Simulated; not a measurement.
A run. Input:

Input:
```yaml
crystal:
  lattice:
    - [-1.6593948135, 1.6593948135, 1.6593948135]
    - [1.6593948135, -1.6593948135, 1.6593948135]
    - [1.6593948135, 1.6593948135, -1.6593948135]
  atoms:
    - { symbol: Ta, position: [0.0, 0.0, 0.0] }
kpoints:
  mp_grid: { grid: [17, 17, 17] }
basis: { xc_grid: 2 }
hamiltonian:
  xc: pbe
  pseudopotentials: { kind: paw }
scf:
  occupations: { method: gaussian, width: 0.1 }
relax:
  f_tol: 0.01
  max_steps: 60
  cell: { stress_tol: 0.015 }
output: { eigenvalues: true }
```

Output (shortened):

```
Pseudopotential: Ta, paw, valence charge 13
Functional definition: PBE
Crystal: 1 atoms, lattice volume = 18.277 Å³
Basis set: ecut = 420 eV, 369 PW (Γ), exchange–correlation on 40×40×40 points (8 copies of the dense FFT grid, shifted against one another)
Bands: 11, of which v1, the nominal top of the filled ones, is band 7 counted from 1 (6 counted from 0)
Symmetry: 48 space group operations
Space group: Im-3m (ITA 229), of the structure as read, at distance tolerance 2.6e-5 Å
k-points: 165 of 4913
SCF iter   1: F=—  HF=-9932.254736 eV  |F-HF|=—  |Δ(HF+E_count)|=         —  Δρ=2.08e-3  dr2=2.14e-4  ethr=1.77e-3  ⟨swp⟩=5.1  Hψ=10165  notcnv=0
preconditioner: auto → none
SCF iter   2: F=—  HF=-9932.254635 eV  |F-HF|=—  |Δ(HF+E_count)|=   1.01e-4  Δρ=1.01e-3  dr2=5.49e-5  ethr=1.65e-6  ⟨swp⟩=2.1  Hψ=3967  notcnv=0
SCF iter   3: F=—  HF=-9932.254708 eV  |F-HF|=—  |Δ(HF+E_count)|=   7.31e-5  Δρ=1.56e-4  dr2=1.20e-6  ethr=4.23e-7  ⟨swp⟩=2.1  Hψ=2187  notcnv=0
SCF iter   4: F=—  HF=-9932.254708 eV  |F-HF|=—  |Δ(HF+E_count)|=   1.24e-7  Δρ=5.18e-5  dr2=1.39e-7  ethr=9.20e-9  ⟨swp⟩=2.8  Hψ=2627  notcnv=0
iter 5 did not close the SCF: its close was put off for the readings that it lacked (scf_convergence_deferred on its scf_iter line)
SCF iter   5: F=-9932.254708 eV  HF=-9932.254708 eV  |F-HF|=6.34e-9  |Δ(HF+E_count)|=   4.65e-8  Δρ=1.62e-5  dr2=1.32e-8  ethr=1.07e-9  ⟨swp⟩=1.0  Hψ=1767  notcnv=0
SCF iter   6: F=-9932.254708 eV  HF=-9932.254708 eV  |F-HF|=7.28e-12  |Δ(HF+E_count)|=   4.84e-9  Δρ=5.26e-7  dr2=1.75e-11  ethr=1.02e-10  ⟨swp⟩=2.9  Hψ=6265  notcnv=0
SCF 1 converged in 6 iterations: F = -9932.254708 eV  dr2 = 1.75e-11
relax step   1: F+E_penalty+E_count = -9932.25470784 eV  Δ(F+E_penalty+E_count) = +0.000e0 eV  max|allowed force component| = 0.000e0 eV/Å  Δτ_max = 0.0000 Å  P = +0.032 GPa  Ω = 18.277 Å³  (6 SCF iters, dr2 threshold 1.00e-7 eV, accepted)
Crystal: 1 atoms, lattice volume = 18.289 Å³
iter 1 solved again at ethr=6.85e-10 eV; its pass at ethr=3.10e-3 eV (dr2=8.90e-8 eV) is discarded
SCF iter   1: F=—  HF=-9932.254699 eV  |F-HF|=—  |Δ(HF+E_count)|=         —  Δρ=1.72e-5  dr2=3.61e-8  ethr=6.85e-10  ⟨swp⟩=2.9  Hψ=12493  notcnv=0
preconditioner: auto → none
SCF iter   2: F=—  HF=-9932.254702 eV  |F-HF|=—  |Δ(HF+E_count)|=   2.91e-6  Δρ=6.59e-6  dr2=2.51e-9  ethr=1.94e-11  ⟨swp⟩=3.0  Hψ=6828  notcnv=0
SCF iter   3: F=-9932.254702 eV  HF=-9932.254702 eV  |F-HF|=4.04e-10  |Δ(HF+E_count)|=   6.37e-9  Δρ=1.48e-6  dr2=9.09e-11  ethr=1.93e-11  ⟨swp⟩=4.0  Hψ=5024  notcnv=0
SCF 2 converged in 3 iterations: F = -9932.254702 eV  dr2 = 9.09e-11
relax step   2: F+E_penalty+E_count = -9932.25470176 eV  Δ(F+E_penalty+E_count) = +6.078e-6 eV  max|allowed force component| = 0.000e0 eV/Å  Δτ_max = 0.0000 Å  P = -0.091 GPa  Ω = 18.289 Å³  energy of the carried Pulay correction = -3.947e-6 eV  (3 SCF iters, …
Crystal: 1 atoms, lattice volume = 18.280 Å³
iter 1 solved again at ethr=3.71e-10 eV; its pass at ethr=3.10e-3 eV (dr2=4.82e-8 eV) is discarded
SCF iter   1: F=—  HF=-9932.254704 eV  |F-HF|=—  |Δ(HF+E_count)|=         —  Δρ=1.19e-5  dr2=1.91e-8  ethr=3.71e-10  ⟨swp⟩=2.9  Hψ=12498  notcnv=0
preconditioner: auto → none
SCF iter   2: F=—  HF=-9932.254707 eV  |F-HF|=—  |Δ(HF+E_count)|=   2.92e-6  Δρ=4.26e-6  dr2=1.14e-9  ethr=1.47e-10  ⟨swp⟩=2.6  Hψ=2570  notcnv=0
SCF iter   3: F=—  HF=-9932.254707 eV  |F-HF|=—  |Δ(HF+E_count)|=   2.37e-9  Δρ=1.04e-6  dr2=4.30e-11  ethr=8.76e-12  ⟨swp⟩=2.0  Hψ=2202  notcnv=0
SCF iter   4: F=-9932.254707 eV  HF=-9932.254707 eV  |F-HF|=7.28e-12  |Δ(HF+E_count)|=  1.93e-10  Δρ=3.04e-8  dr2=1.14e-13  ethr=1.00e-12  ⟨swp⟩=3.6  Hψ=7507  notcnv=0
SCF 3 converged in 4 iterations: F = -9932.254707 eV  dr2 = 1.14e-13
relax step   3: F+E_penalty+E_count = -9932.25470711 eV  Δ(F+E_penalty+E_count) = +7.249e-7 eV  max|allowed force component| = 0.000e0 eV/Å  Δτ_max = 0.0000 Å  P = +0.000 GPa  Ω = 18.280 Å³  energy of the carried Pulay correction = -1.020e-6 eV  (4 SCF iters, accepted)
Crystal: 1 atoms, lattice volume = 18.280 Å³
iter 1 solved again at ethr=5.23e-8 eV; its pass at ethr=3.10e-3 eV (dr2=6.80e-6 eV) is discarded
SCF iter   1: F=—  HF=-9932.254704 eV  |F-HF|=—  |Δ(HF+E_count)|=         —  Δρ=1.19e-7  dr2=1.28e-12  ethr=5.23e-8  ⟨swp⟩=3.2  Hψ=15234  notcnv=0
preconditioner: auto → none
SCF iter   2: F=—  HF=-9932.254707 eV  |F-HF|=—  |Δ(HF+E_count)|=   3.01e-6  Δρ=8.07e-8  dr2=8.59e-13  ethr=1.00e-12  ⟨swp⟩=3.8  Hψ=9605  notcnv=0
SCF iter   3: F=-9932.254707 eV  HF=-9932.254707 eV  |F-HF|=0.00e0  |Δ(HF+E_count)|=  1.82e-12  Δρ=5.23e-8  dr2=3.14e-13  ethr=1.00e-12  ⟨swp⟩=3.0  Hψ=6183  notcnv=0
SCF 4 converged in 3 iterations: F = -9932.254707 eV  dr2 = 3.14e-13
relax step   4: F+E_penalty+E_count = -9932.25470711 eV  Δ(F+E_penalty+E_count) = +3.638e-12 eV  max|allowed force component| = 0.000e0 eV/Å  Δτ_max = 0.0000 Å  P = +0.000 GPa  Ω = 18.280 Å³  stress off target by 6.07e-5 GPa  SCF on the basis re-selected at …
basis re-selected at this cell: Δ(F+E_penalty+E_count) = +3.638e-12 eV, ΔP = +0.000 GPa vs the last step
SCF converged after 3 iterations
Stability not checked: this state was not tested for a lower state beside it, because too few of the mixer's solves of this state at the end of the SCF gave a …
Free energy (F): -9932.254707 eV
Harris-Foulkes:  -9932.254707 eV  (|F-HF|=0.00e0)
Internal energy: -9932.247909 eV  (E = F + TS)
E sigma→0 (E₀):  -9932.251308 eV
Entropy (-TS):   -0.006798 eV (-6.798 meV/atom)
Fermi energy:    18.334592 eV
--- Per-component energies (eV) ---
  E_band       = -107.512525
  E_kinetic    = 365.611093
  E_local      = -555.918890  (includes V_loc(G=0)·N_el)
  E_nonlocal   = 14.740126
  E_hartree    = 192.444499
  E_xc         = -218.345282
  E_vxc        = -203.896909  (∫ρ·V_xc dr)
  E_paw        = -8396.597270  (= ΣΔE_a)
  E_vpaw       = -112.937087  (= ΣTr[D̂ρ^β])
  E_aug_tail   = 0.000133  (compensation charges beyond the density's cutoff)
  E_ewald      = -1334.182318
  E_smearing   = -0.006798  (= −TS)
  E_closure    = 0.000000  (closes the sum)
  Σ components = -9932.254707   (vs F -9932.254707, Δ=0.00e0)
  [band-id]    e_kinetic+e_local+e_nonlocal+2·e_hartree+e_vxc+e_vpaw+e_augmentation_tail = -107.512537   (vs E_band -107.512525, Δ=-1.17e-5)
--- Forces (eV/Å), atoms counted from 1 ---
  atom   1  Ta     0.00000000     0.00000000     0.00000000
  max |Σ_I F_I| component: 0.0 eV/Å
--- Stress (GPa, compression-positive) ---
        0.000061       0.000000       0.000000
        0.000000       0.000061       0.000000
        0.000000       0.000000       0.000061
  P = ⅓ Tr σ = 0.0001 GPa (0.001 kbar)
--- Band table (eV; the first three rows and the last of 165) ---
  k-point 0: bands = ["-48.7827", "-14.7508", "-14.7508", "-14.7508", "10.4867", "19.0642", "19.0642", "19.0642", "22.2867", "22.2867", "32.8905"]
  k-point 1: bands = ["-48.7790", "-14.7917", "-14.7635", "-14.7510", "10.6382", "18.9651", "19.0361", "19.2131", "22.1243", "22.2869", "33.0270"]
  k-point 2: bands = ["-48.7686", "-14.9078", "-14.7997", "-14.7515", "11.0755", "18.6949", "18.9138", "19.6546", "21.7991", "22.2969", "33.3626"]
  k-point 164: bands = ["-48.5945", "-15.5343", "-15.5271", "-15.5271", "14.6529", "14.6703", "24.5290", "24.5290", "24.9709", "26.5387", "27.4114"]
--- Relaxed structure (3 steps of the walk, 2 accepted, 1 SCFs on fresh bases) ---
  F+E_penalty+E_count = -9932.25470711 eV   max|allowed force component| = 0.000e0 eV/Å   (the final SCF, on the basis selected at the relaxed cell)
  cell:  # Å, volume = 18.2801 Å³
    - [-1.6594846823465033, 1.6594846823465033, 1.6594846823465033]
    - [1.6594846823465033, -1.6594846823465033, 1.6594846823465033]
    - [1.6594846823465033, 1.6594846823465033, -1.6594846823465033]
  atoms:
    - { symbol: Ta, position: [0.0, 0.0, 0.0] }
```

Cost: around 8 core-seconds (rough) on shared cores.

Symmetry was held in the PBE relaxation. No spin polarisation was allowed. Spin–orbit coupling is left out wherever it is not named.

Potentials: the later of the program's two PAW sets.

The program is a plane-wave DFT code.
